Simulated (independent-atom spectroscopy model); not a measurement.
Ion backscattering of Zr₆Zn₁₆Cu₇

Material: Zr₆Zn₁₆Cu₇, density 7.483 g/cm³ (from a DFT-relaxed cell). Simulated ion backscattering from a thin film (Rutherford cross sections with L'Ecuyer screening, mean atomic weights, no energy loss or resonances); ideal resolution, and atoms about as light as the ion give no peak.

Conditions: 2 MeV ⁴He ions, scattering angle 170°.

```tsv
energy (keV)	assignment	relative intensity	kinematic factor	cross section (b/sr)
1557	Cu	40.9	0.7785	1.09
1568	Zn	100.0	0.7840	1.17
1680	Zr	66.8	0.8401	2.08
```

Question: How do the shares of the listed intensity compare with the atomic fractions?

Answer: Zn: 48.2 % of the intensity, 55.2 % of the atoms; Zr: 32.2 % of the intensity, 20.7 % of the atoms; Cu: 19.7 % of the intensity, 24.1 % of the atoms. The Rutherford cross section grows roughly as Z².
